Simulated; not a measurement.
These are results of DFT PBE, scalar-relativistic, plane waves, PAW, and for the lanthanide a 4f-in-core norm-conserving potential, in the program, not measurements. Cutoff 660 eV, Γ-centred meshes of about 0.25 Å⁻¹ or finer for metals and 0.3 Å⁻¹ for insulators (2π included), Gaussian smearing. No spin polarisation.

A search for Pr₂B relaxed 24 candidates briefly (structure types from databases with the species swapped and random cells on Wyckoff sites, of up to 6 atoms) and refined the best few, then tested the leader with random kicks and phonons.

Formation energies are uncorrected and refer to the elements' standard structures at the same level.

Problem. What is the best cell found for Pr₂B?

Solution. Space group C2/m (No. 12), monoclinic, a = 5.939 Å, b = 4.198 Å, c = 6.885 Å, β = 102.0°. Around Pr lie 3 B at 2.64–2.74 Å, 5 Pr at 3.51–3.64 Å, 2 Pr at 3.97 Å, 1 B at 4.10 Å and 4 Pr at 4.20 Å; B is surrounded by 6 Pr at 2.64–2.74 Å. It came from a cell built on the sites of a database cell of CaSi2 (P-3m1), after a further fall when its atoms were moved at random. Its energy over the elements is +0.15 eV/atom, and it has no gap on the mesh. A soft mode of 10i cm⁻¹ leaves its stability open. With its atoms moved at random it came back. 6 other screened cells within 0.15 eV/atom of the leader went unrefined.

```cif
data_structure
_symmetry_space_group_name_H-M 'P 1'
_symmetry_Int_Tables_number 1
_cell_length_a 3.6367
_cell_length_b 3.6367
_cell_length_c 6.8855
_cell_angle_alpha 99.788
_cell_angle_beta 99.788
_cell_angle_gamma 70.510
_cell_volume 83.96
loop_
_atom_site_label
_atom_site_type_symbol
_atom_site_fract_x
_atom_site_fract_y
_atom_site_fract_z
_atom_site_occupancy
Pr1 Pr 0.30544 0.30544 0.27005 1
Pr2 Pr 0.69456 0.69456 0.72995 1
B1 B 0.00000 0.00000 0.50000 1
```

It is the lowest found for this formula, but the separate elements lie lower; larger cells weren't tried. The runs of the search kept here took about 96 CPU minutes on Intel(R) Xeon(R) Platinum 8488C (Sapphire Rapids), a shared host. Some candidate types were left out of the draw beforehand, so a known form may be missing.

The lanthanide is trivalent by construction, without f bands, f moments or other valences. The reference runs of the other elements, and any phases without the lanthanide, used 420 eV, which shifts energies against them by under 10 meV/atom. The lanthanide's reference is the lowest of its hcp, dhcp and fcc cells.
